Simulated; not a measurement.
ThTl3 (AuCu3-type structure)

Method: PBEsol, scalar-relativistic; no spin polarisation; PAW, 420 eV, 8×8×8 k-mesh, Gaussian smearing of 0.05 eV. The datasets are the program's generated set soft_2.

```yaml
crystal:
  lattice:
    - [4.74591, 0.00000, 0.00000]
    - [0.00000, 4.74591, 0.00000]
    - [0.00000, 0.00000, 4.74591]
  atoms:
    - { symbol: Th, position: [0.00000, 0.00000, 0.00000] }
    - { symbol: Tl, position: [0.00000, 0.50000, 0.50000] }
    - { symbol: Tl, position: [0.50000, 0.50000, 0.00000] }
    - { symbol: Tl, position: [0.50000, 0.00000, 0.50000] }
```

The start was a prototype's sites filled with these elements; the Crystallography Open Database holds the compound in this structure.

The cell is relaxed to zero pressure at this level.

Path: Γ–X–M–Γ–R–X | R–M, with Γ = (0.000, 0.000, 0.000), X = (0.000, 0.500, 0.000), M = (0.500, 0.500, 0.000), R = (0.500, 0.500, 0.500) in reciprocal vectors of the calculation's cell.

**Question.** Is it a metal or an insulator, and if it has a gap, where are the band edges on this path?

**Answer.** A metal: bands cross the Fermi level.

Bands as a text map, energy in eV from the Fermi level (dashes), each leg drawn with the same width:
```
  5.57 | ***       *     ** * **  *     *            
  5.14 |**  *    ****  *   * **        ***      *    
  4.71 |   ***  **  **             *  *  **      *   
  4.29 |  *  *****    *    *   *   ***    ***********
  3.86 | *    * ***  ****** * *   *   *          ****
  3.43 |*     **   ********  *  ***   ******  *    **
  3.00 |   ******   *    ***    ****** *********     
  2.57 |****     ******* * ******     ****      *****
  2.14 |*********************** **      ****      ***
  1.71 |*********************************************
  1.29 |       ******* ***      ****************** * 
  0.86 |**    **     **** *******        ***      ***
  0.43 | ****** **  *  * **** *         *          * 
  0.00 |---*-*---***------**---*-*--------*----------
 -0.43 |    *     ***   ** *   *       * *        *  
 -0.86 |  ** *   *  ***** * * * *        *       ****
 -1.29 |****  *** **     *****   **  **   ** ****    
 -1.71 |    ******       ***  *    ************ *    
 -2.14 |          *                   **             
 -2.57 |           *    *      *      *        *     
 -3.00 |            *           **** *        * *    
 -3.43 |             * *            *       **   **  
 -3.86 |    *****     *                    *       **
 -4.29 |****     *          **            *          
 -4.71 |  *       *        ** **         *           
 -5.14 |           *      **    *       *            
 -5.57 |   *        *    **      *     *             
 -6.00 |    *        ****         *****     *********
        Γ      X      M      Γ      R      XR       M
```

The calculation's cell holds 51 valence electrons, an odd number. Without magnetic order each band takes two, so one stays part-filled and the crystal must be a metal. (Only strong correlation, outside this picture, could make a Mott insulator of it.)

Scalar-relativistic only: spin–orbit splittings of the heavy atoms' levels are missing.

Time and hardware: the PBEsol single point behind this (4 atoms in its input) took 8.5 s of wall time on 4 threads (processor not recorded). Command: `dft run input.yaml --threads 4 --pin off --max-ram 4096MiB --backend cpu --events-out ev --progress --plain --runs-dir out`. The program was a development build.
